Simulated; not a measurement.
A run. Input:

Input:
```yaml
crystal:
  lattice:
    - [2.9622359935, 0.0, 0.0]
    - [0.0, 2.9622359935, 0.0]
    - [0.0, 0.0, 2.9622359935]
  atoms:
    - { symbol: Zn, position: [0.5, 0.5, 0.5] }
    - { symbol: Cu, position: [0.0, 0.0, 0.0] }
kpoints:
  mp_grid: { grid: [14, 14, 14] }
basis: { xc_grid: 2 }
hamiltonian:
  xc: pbe
  pseudopotentials: { paw: { folder: ./paw }, kind: paw }
scf:
  occupations: { method: gaussian, width: 0.1 }
relax:
  f_tol: 0.01
  max_steps: 60
  cell: { stress_tol: 0.015 }
output: { eigenvalues: true }
```

Output (shortened):

```
Pseudopotential: Zn, paw, valence charge 12
Pseudopotential: Cu, paw, valence charge 19
Functional definition: PBE
Crystal: 2 atoms, lattice volume = 25.993 Å³
Basis set: ecut = 420 eV, 485 PW (Γ), exchange–correlation on 40×40×40 points (8 copies of the dense FFT grid, shifted against one another)
Bands: 20, of which v1, the nominal top of the filled ones, is band 16 counted from 1 (15 counted from 0)
Symmetry: 48 space group operations
Space group: Pm-3m (ITA 221), of the structure as read, at distance tolerance 3.0e-5 Å
k-points: 120 of 2744
SCF iter   1: F=—  HF=-9946.276750 eV  |F-HF|=—  |Δ(HF+E_count)|=         —  Δρ=2.84e-1  dr2=1.40e1  ethr=3.10e-3  ⟨swp⟩=5.1  Hψ=11538  notcnv=0
preconditioner: auto → none
SCF iter   2: F=—  HF=-9945.037741 eV  |F-HF|=—  |Δ(HF+E_count)|=    1.24e0  Δρ=1.52e-1  dr2=4.47e0  ethr=3.10e-3  ⟨swp⟩=2.0  Hψ=4475  notcnv=0  defer=49
SCF iter   3: F=—  HF=-9944.488098 eV  |F-HF|=—  |Δ(HF+E_count)|=   5.50e-1  Δρ=5.41e-2  dr2=5.17e-1  ethr=3.10e-3  ⟨swp⟩=2.0  Hψ=3562  notcnv=0  defer=52
SCF iter   4: F=—  HF=-9944.403963 eV  |F-HF|=—  |Δ(HF+E_count)|=   8.41e-2  Δρ=1.18e-2  dr2=2.82e-2  ethr=1.67e-3  ⟨swp⟩=2.0  Hψ=3891  notcnv=0  defer=53
SCF iter   5: F=—  HF=-9944.398981 eV  |F-HF|=—  |Δ(HF+E_count)|=   4.98e-3  Δρ=4.18e-3  dr2=3.10e-3  ethr=9.08e-5  ⟨swp⟩=2.0  Hψ=4118  notcnv=0  defer=53
SCF iter   6: F=—  HF=-9944.399296 eV  |F-HF|=—  |Δ(HF+E_count)|=   3.15e-4  Δρ=2.65e-3  dr2=1.28e-3  ethr=1.00e-5  ⟨swp⟩=2.8  Hψ=4733  notcnv=0  defer=53
SCF iter   7: F=—  HF=-9944.399110 eV  |F-HF|=—  |Δ(HF+E_count)|=   1.86e-4  Δρ=9.31e-4  dr2=1.61e-4  ethr=4.11e-6  ⟨swp⟩=1.1  Hψ=2369  notcnv=0  defer=53
SCF iter   8: F=—  HF=-9944.399083 eV  |F-HF|=—  |Δ(HF+E_count)|=   2.69e-5  Δρ=5.93e-5  dr2=6.61e-7  ethr=5.18e-7  ⟨swp⟩=2.0  Hψ=2684  notcnv=0  defer=53
SCF iter  10: F=-9944.399072 eV  HF=-9944.399072 eV  |F-HF|=8.22e-10  |Δ(HF+E_count)|=   2.10e-9  Δρ=2.19e-6  dr2=9.19e-10  ethr=6.01e-11  ⟨swp⟩=2.1  Hψ=6611  notcnv=0
SCF 1 converged in 10 iterations: F = -9944.399072 eV  dr2 = 9.19e-10
relax step   1: F+E_penalty+E_count = -9944.39907238 eV  Δ(F+E_penalty+E_count) = +0.000e0 eV  max|allowed force component| = 0.0 eV/Å  Δτ_max = 0.0000 Å  P = +0.061 GPa  Ω = 25.993 Å³  (10 SCF iters, dr2 threshold 1.00e-7 eV, accepted)
Crystal: 2 atoms, lattice volume = 26.001 Å³
iter 1 solved again at ethr=6.72e-9 eV; its pass at ethr=3.10e-3 eV (dr2=2.08e-6 eV) is discarded
SCF iter   1: F=—  HF=-9944.399074 eV  |F-HF|=—  |Δ(HF+E_count)|=         —  Δρ=1.08e-4  dr2=2.15e-6  ethr=6.72e-9  ⟨swp⟩=2.3  Hψ=11375  notcnv=0
preconditioner: auto → none
SCF iter   2: F=—  HF=-9944.399067 eV  |F-HF|=—  |Δ(HF+E_count)|=   6.70e-6  Δρ=1.52e-5  dr2=1.79e-8  ethr=6.72e-9  ⟨swp⟩=2.0  Hψ=3002  notcnv=0
iter 3 did not close the SCF: its close was put off for the readings that it lacked (scf_convergence_deferred on its scf_iter line)
SCF iter   3: F=-9944.399067 eV  HF=-9944.399067 eV  |F-HF|=5.42e-9  |Δ(HF+E_count)|=   1.97e-8  Δρ=5.66e-6  dr2=8.37e-9  ethr=5.77e-11  ⟨swp⟩=2.0  Hψ=4254  notcnv=0
iter 4 did not close the SCF: its close was put off for the readings that it lacked (scf_convergence_deferred on its scf_iter line)
SCF iter   4: F=-9944.399067 eV  HF=-9944.399067 eV  |F-HF|=8.59e-10  |Δ(HF+E_count)|=  7.49e-10  Δρ=2.29e-6  dr2=1.22e-9  ethr=2.70e-11  ⟨swp⟩=2.8  Hψ=3773  notcnv=0
iter 5 did not close the SCF: its close was put off for the readings that it lacked (scf_convergence_deferred on its scf_iter line)
SCF iter   5: F=-9944.399067 eV  HF=-9944.399067 eV  |F-HF|=4.20e-10  |Δ(HF+E_count)|=  3.26e-10  Δρ=1.50e-6  dr2=2.99e-10  ethr=3.94e-12  ⟨swp⟩=2.0  Hψ=3741  notcnv=0
SCF iter   6: F=-9944.399067 eV  HF=-9944.399067 eV  |F-HF|=5.46e-12  |Δ(HF+E_count)|=  7.64e-11  Δρ=1.52e-7  dr2=2.95e-12  ethr=1.00e-12  ⟨swp⟩=2.0  Hψ=6756  notcnv=0
SCF 2 converged in 6 iterations: F = -9944.399067 eV  dr2 = 2.95e-12
relax step   2: F+E_penalty+E_count = -9944.39906704 eV  Δ(F+E_penalty+E_count) = +5.346e-6 eV  max|allowed force component| = 0.0 eV/Å  Δτ_max = 0.0000 Å  P = +0.025 GPa  Ω = 26.001 Å³  energy of the carried Pulay correction = -7.572e-6 eV  (6 SCF iters, dr2 …
Crystal: 2 atoms, lattice volume = 26.007 Å³
iter 1 solved again at ethr=2.91e-9 eV; its pass at ethr=3.10e-3 eV (dr2=9.01e-7 eV) is discarded
SCF iter   1: F=—  HF=-9944.399069 eV  |F-HF|=—  |Δ(HF+E_count)|=         —  Δρ=7.10e-5  dr2=9.28e-7  ethr=2.91e-9  ⟨swp⟩=2.4  Hψ=11361  notcnv=0
preconditioner: auto → none
SCF iter   2: F=—  HF=-9944.399062 eV  |F-HF|=—  |Δ(HF+E_count)|=   6.56e-6  Δρ=1.03e-5  dr2=8.22e-9  ethr=2.91e-9  ⟨swp⟩=2.0  Hψ=3010  notcnv=0
SCF iter   3: F=—  HF=-9944.399062 eV  |F-HF|=—  |Δ(HF+E_count)|=   8.75e-9  Δρ=3.75e-6  dr2=3.65e-9  ethr=2.65e-11  ⟨swp⟩=2.0  Hψ=4253  notcnv=0
iter 4 did not close the SCF: its close was put off for the readings that it lacked (scf_convergence_deferred on its scf_iter line)
SCF iter   4: F=-9944.399062 eV  HF=-9944.399062 eV  |F-HF|=3.31e-10  |Δ(HF+E_count)|=  3.26e-10  Δρ=1.49e-6  dr2=4.94e-10  ethr=1.18e-11  ⟨swp⟩=2.7  Hψ=3743  notcnv=0
iter 5 did not close the SCF: its close was put off for the readings that it lacked (scf_convergence_deferred on its scf_iter line)
SCF iter   5: F=-9944.399062 eV  HF=-9944.399062 eV  |F-HF|=1.84e-10  |Δ(HF+E_count)|=  1.66e-10  Δρ=9.98e-7  dr2=1.31e-10  ethr=1.59e-12  ⟨swp⟩=2.0  Hψ=3746  notcnv=0
SCF iter   6: F=-9944.399062 eV  HF=-9944.399062 eV  |F-HF|=5.46e-12  |Δ(HF+E_count)|=  3.27e-11  Δρ=9.83e-8  dr2=1.21e-12  ethr=1.00e-12  ⟨swp⟩=2.0  Hψ=6939  notcnv=0
SCF 3 converged in 6 iterations: F = -9944.399062 eV  dr2 = 1.21e-12
relax step   3: F+E_penalty+E_count = -9944.39906240 eV  Δ(F+E_penalty+E_count) = +4.641e-6 eV  max|allowed force component| = 0.0 eV/Å  Δτ_max = 0.0000 Å  P = +0.000 GPa  Ω = 26.007 Å³  energy of the carried Pulay correction = -1.264e-5 eV  (6 SCF iters, dr2 …
Crystal: 2 atoms, lattice volume = 26.007 Å³
iter 1 solved again at ethr=2.02e-6 eV; its pass at ethr=3.10e-3 eV (dr2=6.26e-4 eV) is discarded
SCF iter   1: F=—  HF=-9944.399079 eV  |F-HF|=—  |Δ(HF+E_count)|=         —  Δρ=4.23e-6  dr2=2.85e-9  ethr=2.02e-6  ⟨swp⟩=2.2  Hψ=16240  notcnv=0
preconditioner: auto → none
SCF iter   2: F=—  HF=-9944.399071 eV  |F-HF|=—  |Δ(HF+E_count)|=   8.14e-6  Δρ=2.49e-6  dr2=1.38e-9  ethr=9.21e-12  ⟨swp⟩=3.5  Hψ=6246  notcnv=0
SCF iter   3: F=—  HF=-9944.399071 eV  |F-HF|=—  |Δ(HF+E_count)|=  2.89e-10  Δρ=5.81e-7  dr2=7.70e-11  ethr=4.46e-12  ⟨swp⟩=2.0  Hψ=2892  notcnv=0
SCF iter   4: F=—  HF=-9944.399071 eV  |F-HF|=—  |Δ(HF+E_count)|=  2.55e-11  Δρ=1.19e-7  dr2=1.85e-12  ethr=1.00e-12  ⟨swp⟩=1.3  Hψ=2707  notcnv=0
SCF iter   5: F=—  HF=-9944.399071 eV  |F-HF|=—  |Δ(HF+E_count)|=    0.00e0  Δρ=1.07e-7  dr2=2.04e-12  ethr=1.00e-12  ⟨swp⟩=1.0  Hψ=2400  notcnv=0
iter 6 did not close the SCF: its close was put off for the readings that it lacked (scf_convergence_deferred on its scf_iter line)
SCF iter   6: F=-9944.399071 eV  HF=-9944.399071 eV  |F-HF|=1.82e-12  |Δ(HF+E_count)|=  1.82e-12  Δρ=1.95e-8  dr2=9.22e-14  ethr=1.00e-12  ⟨swp⟩=1.0  Hψ=2400  notcnv=0
iter 7 did not close the SCF: its close was put off for the readings that it lacked (scf_convergence_deferred on its scf_iter line)
SCF iter   7: F=-9944.399071 eV  HF=-9944.399071 eV  |F-HF|=0.00e0  |Δ(HF+E_count)|=    0.00e0  Δρ=5.06e-9  dr2=5.23e-15  ethr=1.00e-12  ⟨swp⟩=1.0  Hψ=2400  notcnv=0
iter 8 did not close the SCF: its close was put off for the readings that it lacked (scf_convergence_deferred on its scf_iter line)
SCF iter   8: F=-9944.399071 eV  HF=-9944.399071 eV  |F-HF|=1.82e-12  |Δ(HF+E_count)|=  1.82e-12  Δρ=1.99e-9  dr2=7.16e-16  ethr=1.00e-12  ⟨swp⟩=1.0  Hψ=2400  notcnv=0
iter 9 did not close the SCF: its close was put off for the readings that it lacked (scf_convergence_deferred on its scf_iter line)
SCF iter   9: F=-9944.399071 eV  HF=-9944.399071 eV  |F-HF|=3.64e-12  |Δ(HF+E_count)|=    0.00e0  Δρ=6.25e-10  dr2=4.56e-17  ethr=1.00e-12  ⟨swp⟩=1.0  Hψ=2400  notcnv=0
SCF iter  10: F=-9944.399071 eV  HF=-9944.399071 eV  |F-HF|=1.82e-12  |Δ(HF+E_count)|=    0.00e0  Δρ=1.85e-10  dr2=4.52e-18  ethr=1.00e-12  ⟨swp⟩=1.9  Hψ=5957  notcnv=0
SCF 4 converged in 10 iterations: F = -9944.399071 eV  dr2 = 4.52e-18
relax step   4: F+E_penalty+E_count = -9944.39907129 eV  Δ(F+E_penalty+E_count) = -8.898e-6 eV  max|allowed force component| = 0.0 eV/Å  Δτ_max = 0.0000 Å  P =  0.000 GPa  Ω = 26.007 Å³  stress off target by 6.68e-5 GPa  SCF on the basis re-selected at this …
basis re-selected at this cell: Δ(F+E_penalty+E_count) = -8.898e-6 eV, ΔP =  0.000 GPa vs the last step
the relaxation is at rest under the 48 symmetry operations that the run kept from its start: a minimum is not shown …
SCF converged after 10 iterations
Stability not checked: this state was not tested for a lower state beside it, because too few of the mixer's solves of this state at the end of the SCF gave a …
Free energy (F): -9944.399071 eV
Harris-Foulkes:  -9944.399071 eV  (|F-HF|=1.82e-12)
Internal energy: -9944.397477 eV  (E = F + TS)
E sigma→0 (E₀):  -9944.398274 eV
Entropy (-TS):   -0.001595 eV (-0.797 meV/atom)
Fermi energy:    13.974837 eV
--- Per-component energies (eV) ---
  E_band       = -333.441333
  E_kinetic    = 409.067897
  E_local      = -6512.244253  (includes V_loc(G=0)·N_el)
  E_nonlocal   = 1707.370084
  E_hartree    = 2680.974282
  E_xc         = -147.808783
  E_vxc        = -140.665235  (∫ρ·V_xc dr)
  E_paw        = -3711.170704  (= ΣΔE_a)
  E_vpaw       = -1158.919185  (= ΣTr[D̂ρ^β])
  E_aug_tail   = 0.000796  (compensation charges beyond the density's cutoff)
  E_ewald      = -4370.586794
  E_smearing   = -0.001595  (= −TS)
  E_closure    =  0.000000  (closes the sum)
  Σ components = -9944.399071   (vs F -9944.399071, Δ=0.00e0)
  [band-id]    e_kinetic+e_local+e_nonlocal+2·e_hartree+e_vxc+e_vpaw+e_augmentation_tail = -333.441333   (vs E_band -333.441333, Δ=1.80e-7)
--- Forces (eV/Å), atoms counted from 1 ---
  atom   1  Zn     0.00000000     0.00000000     0.00000000
  atom   2  Cu     0.00000000     0.00000000     0.00000000
  max |Σ_I F_I| component: 0.0 eV/Å
--- Stress (GPa, compression-positive) ---
       -0.000067       0.000000       0.000000
        0.000000      -0.000067       0.000000
        0.000000       0.000000      -0.000067
  P = ⅓ Tr σ = -0.0001 GPa (-0.001 kbar)
--- Band table (eV; the first three rows and the last of 120) ---
  k-point 0: bands = ["-98.9862", "-56.3562", "-56.3562", "-56.3562", "3.7310", "6.1970", "6.1970", "6.8665", "6.8665", "6.8665", "10.4602", "10.4602", "11.2951", "11.2951", "11.2951", "20.0825", "20.0825", "20.0825", "25.0799", "25.0799"]
  k-point 1: bands = ["-98.9862", "-56.3566", "-56.3561", "-56.3561", "3.8225", "6.2072", "6.2162", "6.8585", "6.8585", "6.8704", "10.4550", "10.4686", "11.2644", "11.2644", "11.2915", "19.2069", "20.2215", "20.2215", "25.1281", "25.4809"]
  k-point 2: bands = ["-98.9861", "-56.3579", "-56.3560", "-56.3560", "4.0938", "6.2361", "6.2725", "6.8362", "6.8362", "6.8814", "10.4403", "10.4872", "11.1810", "11.1810", "11.2816", "17.5066", "20.6287", "20.6287", "25.2739", "25.7065"]
  k-point 119: bands = ["-98.9848", "-56.3638", "-56.3638", "-56.3638", "6.3047", "6.3047", "6.3047", "7.1561", "7.1561", "9.7604", "9.7604", "9.7604", "11.5483", "11.5483", "17.6690", "18.2381", "18.2381", "18.2381", "18.4263", "18.4263"]
--- Relaxed structure (3 steps of the walk, 3 accepted, 1 SCFs on fresh bases) ---
  F+E_penalty+E_count = -9944.39907129 eV   max|allowed force component| = 0.0 eV/Å   (the final SCF, on the basis selected at the relaxed cell)
  cell:  # Å, volume = 26.0070 Å³
    - [2.9627625796062618, 0.0, 0.0]
    - [0.0, 2.9627625796062618, 0.0]
    - [0.0, 0.0, 2.9627625796062618]
  atoms:
    - { symbol: Zn, position: [0.5, 0.5, 0.5] }
    - { symbol: Cu, position: [0.0, -1.8478683461682188e-48, 0.0] }
```

Cost: roughly 10 core-seconds on shared cores.

The PBE relaxation kept the symmetry of its start. The run is not spin-polarised.

Potentials: the earlier of the program's two PAW sets.

The program is a plane-wave DFT code.
